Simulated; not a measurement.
Consider the following.

MgSe:
```
CELL_PARAMETERS angstrom
      0.00000     2.75420     2.75420
      2.75420     0.00000     2.75420
      2.75420     2.75420     0.00000
ATOMIC_POSITIONS crystal
  Se 0.00000 0.00000 0.00000
  Mg 0.50000 0.50000 0.50000
```

This is the PBE-relaxed structure.

Task: All from PBE in a plane-wave PAW code, unless another level is named. Give the hole effective mass with spin–orbit coupling, band 1 of 2 at the edge.

Result: 0.79 along [100], 1.6 along [110], 2.2 along [111] (mₑ).

Task: Next, the electron effective mass with spin–orbit coupling?

Result: 0.24, 0.24, 0.48 mₑ (principal values).

Task: Give the hole effective mass, band 2 of 3 at the edge.

Result: 0.82 along [100], 0.82 along [110], 2.3 along [111] (mₑ).

Task: And the valence-band maximum?

Result: at Γ.

Space group Fm-3m (rock salt). The PBE relaxation kept the symmetry of its start. Spin–orbit coupling is left out wherever it is not named.

Potentials: the later of the program's two PAW sets.

Edges and masses are those of Kohn–Sham bands, whose gap is no quasiparticle gap.
